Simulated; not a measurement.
ZnSe:
```
ZnSe
1.0
    0.00000     2.81681     2.81681
    2.81681     0.00000     2.81681
    2.81681     2.81681     0.00000
Zn Se
1 1
Direct
  0.00000   0.00000   0.00000
  0.25000   0.25000   0.25000
```

Relaxed with PBEsol. Special points in fractions of this cell's reciprocal vectors: Γ (0.000, 0.000, 0.000); X (0.500, 0.000, 0.500); U (0.625, 0.250, 0.625); K (0.375, 0.375, 0.750); L (0.500, 0.500, 0.500); W (0.500, 0.250, 0.750).

Q: List the band energies nearest the valence-band maximum at these points for the unnamed program at the PBEsol level (PAW).

A: In eV from the valence-band maximum; about four levels below and three above (degenerate sets whole), none deeper than 8.9 eV; … stands for higher levels left out; points with the same levels are listed once.

```csv
k,below,above
Γ,-6.24 -6.24 0.00 0.00 0.00,1.23 …
X,-6.05 -4.86 -2.27 -2.27,2.81 3.38 10.71
U,-5.96 -4.84 -3.22 -1.86,3.46 5.56 8.98
L,-6.07 -5.39 -0.90 -0.90,2.48 6.31 6.31
W,-5.92 -4.81 -2.87 -2.79,5.36 5.59 6.91
```

Space group F-43m (zinc blende). Symmetry was held in the PBEsol relaxation. Scalar-relativistic: spin–orbit coupling is off unless named, which matters more the heavier the elements.

Potentials: the earlier of the program's two PAW sets. The files were generated under PBE; for other functionals the program regenerates the frozen cores, and for LDA and PBEsol the local potential too.
